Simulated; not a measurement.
With DFT-PBE+D3(BJ) with PAW potentials, BeSnN$_{2}$ in the trigonal phase (R-3m; Be on 3a, Sn on 3b, N on 6c) relaxes to a = 3.040 Å, c = 14.364 Å. Be has 6 nearest neighbours from 2.07 Å (octahedral); Sn has 6 nearest neighbours from 2.19 Å (octahedral); N has 6 nearest neighbours from 2.07 Å (octahedral). Its formation energy from the elements is 0.15 eV/atom, with no fitted shifts.

The Kohn–Sham gap is 1.62 eV (indirect). Gap from PBE+D3(BJ) with spin–orbit coupling: 1.62 eV. The electron mass is 0.32, 0.32, 0.75 mₑ (principal values).

The bulk modulus is 1960 kbar.

The start of the workflow was typed in or built on a structure type; neither database checked (COD, Materials Project) lists it. Its standing as an ambient phase is unchecked. The cell was relaxed with PBE+D3(BJ) under the symmetry of its start; its stability against distortions is not shown here. The references are the lowest solids computed at this level, not always the standard phases (solids in place of the gases). Spin–orbit coupling is left out wherever it is not named.

Potentials: the earlier of the program's two PAW sets.
